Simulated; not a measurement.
## RaSe in the antiNiAs structure

Level of theory: DFT, PBEsol, scalar-relativistic, no spin polarisation; plane waves to 600 eV with PAW datasets, 6×6×4 k-mesh, Gaussian smearing of 0.05 eV. The datasets are the program's generated set soft_2.

```
CELL_PARAMETERS angstrom
4.62240 0.00000 0.00000
-2.31120 4.00311 0.00000
0.00000 0.00000 8.15429
ATOMIC_POSITIONS crystal
Ra 0.33333 0.66667 0.25000
Ra 0.66667 0.33333 0.75000
Se 0.00000 0.00000 0.00000
Se 0.00000 0.00000 0.50000
```

This is a trial structure: the heavier alkaline earths' oxides and chalcogenides take the rock-salt structure.

The run above is the reference. The same cell was run again with other input settings; several of them aren't fit for production, so the rows show the settings' effect and aren't properties of the material.

```tsv
keys changed	outcome	ΔE (meV/atom)	P (GPa)	gap on the mesh (eV)	cell moment (μB)	largest force component (eV/Å)	SCF iterations	rough core-seconds	new warnings
none (reference)	converged	0.0	0.0	1.66	–	0.000	–	–	–
kpoints.mp_grid.grid: [6, 6, 4] → [4, 4, 3]; scf.occupations.width: 0.05 → 0.2	converged	1.0	0.0	1.66	–	0.000	9	11	–
kpoints.mp_grid.grid: [6, 6, 4] → [2, 2, 1]; scf.occupations.width: 0.05 → null; scf.occupations.method: "gaussian" → "tetrahedron_uncorrected"	converged	202.4	1.1	1.55	–	0.000	9	5	band table not solved further
scf.mixing.algorithm: "broyden"; scf.mixing.beta: 0.5; scf.mixing.ndim: 16; basis.ecutrho_ratio: 5 → 6; hamiltonian.xc: "pbesol" → "r2scan"	converged	–	1.8	2.23	–	0.000	10	40	–
basis.ecutwfc: 600 → "250 eV"	converged	3089.6	-0.9	1.64	–	0.000	9	5	cutoff below recommended
basis.ecutrho_ratio: 5 → 8	converged	0.0	0.0	1.66	–	0.000	9	23	–
scf.occupations.method: "gaussian" → "cold"; scf.occupations.width: 0.05 → 0.001	converged	0.0	0.0	1.66	–	0.000	9	17	–
```

These changes also left energy (to 0.1 meV/atom), pressure, gap, moment and forces as in the reference: scf.mixing.algorithm: "anderson"; scf.mixing.beta: 0.5.

ΔE is the energy with the smearing extrapolated to zero. It is left out where the change alters the Hamiltonian or the spin treatment. The varied runs start from atomic densities (corrected by the program's trained start where that serves), with the default search for lower states unless a row changes it.

Q: What happens with these changes: basis.ecutwfc: 600 → "14.7 Ry"; scf.eigensolver.kind: "davidson"; basis.precision: "f64"; scf.n_extra_bands: 16?

A: outcome converged, ΔE (meV/atom) 17777.1, P (GPa) -2.2, gap on the mesh (eV) 1.59, largest force component (eV/Å) 0.000, SCF iterations 8, rough core-seconds 7, new warnings cutoff below recommended.

Q: What happens with these changes: kpoints.mp_grid.grid: [6, 6, 4] → [3, 3, 2]?

A: outcome converged, ΔE (meV/atom) 10.4, P (GPa) 0.1, gap on the mesh (eV) 1.65, largest force component (eV/Å) 0.000, SCF iterations 9, rough core-seconds 8.

Of the reference: Kohn–Sham gaps of semilocal functionals lie under measured ones, often by a third or more. These numbers lack spin–orbit coupling.

Hardware for the timed runs behind this: 4 threads of Arm Neoverse V2. The hosts were shared, and the program was a development build.
